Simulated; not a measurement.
hypothetical SiSe2 (2H-MoS2 type, space group P6_3/mmc)

```
CELL_PARAMETERS angstrom
      3.47755     0.00000     0.00000
     -1.73877     3.01165     0.00000
      0.00000     0.00000    11.28599
ATOMIC_POSITIONS crystal
  Si 0.33333 0.66667 0.25000
  Si 0.66667 0.33333 0.75000
  Se 0.33333 0.66667 0.61056
  Se 0.66667 0.33333 0.11056
  Se 0.66667 0.33333 0.38944
  Se 0.33333 0.66667 0.88944
```

This relaxed cell (volume V₀) is scaled evenly in all directions, its shape held. The atoms relax within the cell's symmetry.

All values below come from PBE-D3(BJ) (plane waves to 420 eV, PAW, scalar-relativistic). k mesh 15×15×4 (Γ-centred), Fermi-Dirac smearing 0.05 eV. E stands for the smeared free energy. Stress and pressure are positive under compression. With the shape held, the modulus is that of even scaling; a crystal free to change shape is softer. SiSe2 was placed on the 2H-MoS2 prototype; in this space group it isn't among the measured cells at hand, so it is a hypothetical phase, unless it forms under other conditions; the measured ambient cells at hand have space group No. 72. SiSe2 was relaxed with its symmetry unable to fall. The PAW data are the program's earlier set. The zero of ΔE is the relaxed starting cell. The last digit holds for this mesh only.

```csv
V (Å³/atom),ΔE (meV/atom)
18.518,16.9
18.754,10.6
18.991,5.9
19.227,withheld
19.464,0.7
19.700,0.0
19.936,0.5
20.173,2.1
20.409,4.7
20.646,8.2
20.882,12.6
```

Fit a third-order Birch-Murnaghan form (E₀, V₀, B₀, B₀′ free) to the given rows and predict ΔE at V = 19.227.

Least squares on the 10 given rows: ΔE = E₀ + (9V₀B₀/16)·y²·[2 + (B₀′ − 4)y], y = (V₀/V)^(2/3) − 1, with V₀ = 19.715 Å³/atom, B₀ = 65.57 GPa (160.2 GPa = 1 eV/Å³; the term in eV is multiplied by 1000), B₀′ = 5.08, E₀ = 0.02 meV/atom; root-mean-square residual 0.02 meV/atom. At 19.227 the fit gives 2.6 meV/atom; the calculation gives 2.6 meV/atom, the same to the digits shown. For the pressure the fit gives 1.8 GPa against the computed 1.8 GPa.

(Under strain, the slope of the energy per volume gives the stress and its curvature an elastic modulus.)
